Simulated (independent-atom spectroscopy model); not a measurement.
# X-ray reflectivity of CuO / Si

Calculated: specular X-ray reflectivity by Parratt recursion with Névot-Croce roughness and Henke factors; no beam divergence or background; θ is the grazing angle of incidence, not 2θ. Photon energy 8047.8 eV; layers from the top.

```csv
layer,density (g/cm³),thickness (nm),roughness of its top (nm)
CuO,6.08,1.92,0.64
Si,2.33,substrate,0.31
```

(θ (°), log₁₀ R): (0.100, -0.01), (0.150, -0.01), (0.200, -0.03), (0.250, -0.66), (0.300, -1.07), (0.350, -1.33), (0.400, -1.53), (0.450, -1.70), (0.500, -1.85), (0.550, -1.98), (0.600, -2.10), (0.650, -2.21), (0.700, -2.32), (0.750, -2.42), (0.800, -2.53), (0.850, -2.63), (0.900, -2.73), (0.950, -2.83), (1.000, -2.92), (1.050, -3.02), (1.100, -3.12), (1.150, -3.23), (1.200, -3.33), (1.250, -3.43), (1.300, -3.54), (1.350, -3.65), (1.400, -3.76), (1.450, -3.88), (1.500, -3.99), (1.550, -4.12), (1.600, -4.24), (1.650, -4.37), (1.700, -4.50), (1.750, -4.63), (1.800, -4.77), (1.850, -4.91), (1.900, -5.05), (1.950, -5.19), (2.000, -5.33), (2.050, -5.46)

The reflectivity stays below one half from 0.25° on. Away from its ends the grid shows no minima deeper than 0.02 in log₁₀ R, and log₁₀ R is -5.5 at 2.05°.
